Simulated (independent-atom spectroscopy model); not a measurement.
Simulated: angle-resolved photoelectron peak ratio of a uniform film on a substrate, with effective attenuation lengths from TPP-2M inelastic mean free paths (nominal band gaps) corrected for elastic scattering by the single-scattering albedo, Dirac-Hartree-Slater cross sections, magic-angle geometry in the dipole approximation. Angles are from the surface normal. Film Sn (6.46 g/cm³) on MgO (3.58 g/cm³), photon energy 5414.7 eV, peaks Sn 2p3/2 (film) and Mg 1s (substrate).

Attenuation lengths: 2.62 nm for the film peak in the film, 6.45 nm for the substrate peak in the film and 7.19 nm in the substrate.

Q: The model is R = R∞·[1 − exp(−d/(L_f cos θ))]/exp(−d/(L_s cos θ)), with L_f and L_s the lengths of the film and substrate peaks in the film, and R∞ = 2.644 the ratio of the two bulk signals. How thick is the film?

```
emission angle (°)  film/substrate ratio
                 0                 0.575
                10                 0.584
                20                 0.611
                30                 0.662
                40                 0.747
                45                 0.808
                50                 0.887
                55                 0.991
```

A: d = 0.58 nm. At normal emission 1 − exp(−d/L_f) = 0.199 and exp(−d/L_s) = 0.914, which gives R ≈ 0.575.
